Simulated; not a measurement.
**RbNb3: settings compared**

The input file (plane waves):

```yaml
crystal:
  lattice:
    - [5.539248, 0.0, 0.0]
    - [0.0, 5.539248, 0.0]
    - [0.0, 0.0, 5.539248]
  atoms:
    - { symbol: Nb, position: [0.25, 0.0, 0.5] }
    - { symbol: Nb, position: [0.5, 0.75, 0.0] }
    - { symbol: Nb, position: [0.75, 0.0, 0.5] }
    - { symbol: Nb, position: [0.5, 0.25, 0.0] }
    - { symbol: Nb, position: [0.0, 0.5, 0.75] }
    - { symbol: Nb, position: [0.0, 0.5, 0.25] }
    - { symbol: Rb, position: [0.0, 0.0, 0.0] }
    - { symbol: Rb, position: [0.5, 0.5, 0.5] }
  symmetry: { tolerance: 0.0003 }
kpoints:
  mp_grid: { grid: [3, 3, 3], shift: [0, 0, 0] }
magnetization:
  spin_polarized: false
scf:
  occupations: { method: fermi_dirac }
hamiltonian:
  pseudopotentials: { kind: paw }
  xc: pbe
basis:
  ecutwfc: 420
output:
  forces: true
  stress: true
  eigenvalues: true
relax:
  max_steps: 40
  cell: {}
```

The command:

```bash
dft run input.yaml --threads 1 --pin off --max-ram 2560MiB --backend cpu --events-out ev --progress --plain --runs-dir out
```

Origin of the cell: a known structure type with other elements, at an estimated volume, so it need not be a known compound.

The smearing width isn't typed, so it takes its default of 0.1 eV.

Output of this run (shortened):

```
SCF iter   1: F=—  HF=-33835.739771 eV  Δρ=5.92e-3  dr2=3.90e-2
SCF iter   2: F=—  HF=-33835.736220 eV  Δρ=3.61e-3  dr2=1.67e-2
SCF iter   3: F=—  HF=-33835.734142 eV  Δρ=4.71e-4  dr2=4.46e-4
SCF iter   4: F=—  HF=-33835.734070 eV  Δρ=1.33e-4  dr2=6.19e-5
SCF iter   5: F=—  HF=-33835.734037 eV  Δρ=4.03e-5  dr2=3.47e-6
SCF iter   6: F=—  HF=-33835.734037 eV  Δρ=1.07e-5  dr2=2.26e-7
SCF iter   7: F=-33835.734037 eV  HF=-33835.734037 eV  Δρ=1.51e-6  dr2=5.74e-9
relax step   1: F+E_penalty+E_count = -33835.734037 eV  Δ(F+E_penalty+E_count) = +0.000e0 eV  max|allowed force component| = 1.800e-17 eV/Å  Δτ_max = 0.0000 Å  P = -2.305 GPa  Ω = 169.962 Å³ […]
relax step   2: F+E_penalty+E_count = -33835.721232 eV  Δ(F+E_penalty+E_count) = +1.281e-2 eV  max|allowed force component| = 3.845e-17 eV/Å  Δτ_max = 0.0000 Å  P = +3.032 GPa  Ω = 160.016 Å³ […]
relax step   3: F+E_penalty+E_count = -33835.768945 eV  Δ(F+E_penalty+E_count) = -3.491e-2 eV  max|allowed force component| = 6.491e-17 eV/Å  Δτ_max = 0.0000 Å  P = -0.128 GPa  Ω = 165.519 Å³ […]
relax step   4: F+E_penalty+E_count = -33835.769067 eV  Δ(F+E_penalty+E_count) = -1.220e-4 eV  max|allowed force component| = 6.845e-17 eV/Å  Δτ_max = 0.0000 Å  P = -0.002 GPa  Ω = 165.280 Å³ […]
relax step   5: F+E_penalty+E_count = -33835.768573 eV  Δ(F+E_penalty+E_count) = +4.935e-4 eV  max|allowed force component| = 7.640e-17 eV/Å  Δτ_max = 0.0000 Å  P = -0.002 GPa  Ω = 165.280 Å³  stress off target by 1.89e-3 GPa […]
SCF 5 converged in 8 iterations: F = -33835.768573 eV  dr2 = 2.50e-17
basis re-selected at this cell: Δ(F+E_penalty+E_count) = +4.935e-4 eV, ΔP = -0.000 GPa vs the last step (what re-selecting the basis moved, of the pressure what is left beyond the Pulay corre […]
SCF converged after 8 iterations
Free energy (F): -33835.768573 eV
Harris-Foulkes:  -33835.768573 eV  (|F-HF|=1.46e-11)
Internal energy: -33835.412540 eV  (E = F + TS)
E sigma→0 (E₀):  -33835.590557 eV
Entropy (-TS):   -0.356033 eV (-44.504 meV/atom)
Fermi energy:    14.984957 eV
--- Per-component energies (eV) ---
  E_band       = -628.846509
  E_kinetic    = 2749.314868
  E_local      = -5551.800792  (includes V_loc(G=0)·N_el)
  E_nonlocal   = 1076.283840
  E_hartree    = 1682.144082
  E_xc         = -1310.023565
  E_vxc        = -1546.432334  (∫ρ·V_xc dr)
  E_paw        = -23678.178810  (= ΣΔE_a)
  E_vpaw       = -720.500297  (= ΣTr[D̂ρ^β])
  E_aug_tail   = 0.000040  (compensation charges beyond the density's cutoff)
  E_ewald      = -8803.152205
  E_smearing   = -0.356033  (= −TS)
  Σ components = -33835.768573   (vs F -33835.768573, Δ=0.00e0)
--- Forces (eV/Å), atoms counted from 1 ---
  atom   1  Nb     0.000000    -0.000000     0.000000
  atom   2  Nb    -0.000000     0.000000    -0.000000
  atom   3  Nb    -0.000000     0.000000    -0.000000
  atom   4  Nb     0.000000     0.000000     0.000000
  atom   5  Nb     0.000000     0.000000    -0.000000
  atom   6  Nb    -0.000000    -0.000000    -0.000000
  atom   7  Rb     0.000000     0.000000     0.000000
  atom   8  Rb     0.000000     0.000000    -0.000000
  max |Σ_I F_I| component: 1.21e-17 eV/Å
--- Stress (GPa, compression-positive) ---
       -0.001890      -0.000000      -0.000000
       -0.000000      -0.001890       0.000000
       -0.000000       0.000000      -0.001890
  P = ⅓ Tr σ = -0.0019 GPa (-0.019 kbar)
--- Relaxed structure (4 steps of the walk, 3 accepted, 1 SCFs on fresh bases) ---
  F+E_penalty+E_count = -33835.768573 eV   max|allowed force component| = 7.640e-17 eV/Å   (the final SCF, on the basis selected at the relaxed cell)
  cell:  # Å, volume = 165.2803 Å³
    - [5.487911, 0.0, 0.0]
    - [0.0, 5.487911, 0.0]
    - [0.0, 0.0, 5.487911]
  atoms:
    - { symbol: Nb, position: [0.25, 0.0, 0.5] }
    - { symbol: Nb, position: [0.5, 0.750000, 0.0] }
    - { symbol: Nb, position: [0.750000, 0.0, 0.5] }
    - { symbol: Nb, position: [0.5, 0.25, 0.0] }
    - { symbol: Nb, position: [0.0, 0.5, 0.750000] }
    - { symbol: Nb, position: [0.0, 0.5, 0.25] }
    - { symbol: Rb, position: [0.0, 0.0, 0.0] }
    - { symbol: Rb, position: [0.5, 0.5, 0.5] }
```

The same input was run again with these changes:

1. `magnetization` { spin_polarized: false } → { spin_polarized: true } (starts: ferro); `basis.ecutwfc` 420 → "350 eV"; `scf.occupations.method` fermi_dirac → methfessel_paxton; `scf.occupations.width` default → 0.15; typed moments: Nb1 1, Nb2 1, Nb3 2, Nb4 1, Nb5 2, Nb6 2, Rb7 2, Rb8 3
2. `basis.ecutwfc` 420 → "700 eV"; `hamiltonian.xc` pbe → pbesol; `kpoints.mp_grid.grid` [3, 3, 3] → [2, 2, 2]
3. `crystal.symmetry` { tolerance: 0.0003 } → { detect: false }
4. `kpoints.mp_grid.shift` [0, 0, 0] → [0.5, 0.5, 0.5]

| run | end | SCF iterations | volume (Å³/atom) | max force component (eV/Å) | moment (μB) | ΔE(σ→0) (meV/atom) |
| --- | --- | --- | --- | --- | --- | --- |
| base | converged | 35 | 20.66 | 0.000 | – | 0 |
| 1 | relaxation steps ran out | 504 | – | – | – | – |
| 2 | converged | 34 | 19.96 | 0.000 | – | – |
| 3 | relaxation steps ran out | 283 | – | – | – | – |
| 4 | converged | 35 | 20.82 | 0.000 | – | 39.75 |

Energies are compared only where functional, datasets, charge and starting cell are the same.

Not properties of the system: run 2 (too coarse or loose: `kpoints.mp_grid.grid` = [2, 2, 2]).

Caveats of the base run: no moments, though an odd count or open d shells may carry them; the k mesh is coarse if the cell is a metal; the relaxation held the start's symmetry, so the end may be a saddle point.

The base run took 8.6 s of wall time on 1 CPU thread(s) of a shared host, from the program's own first density.
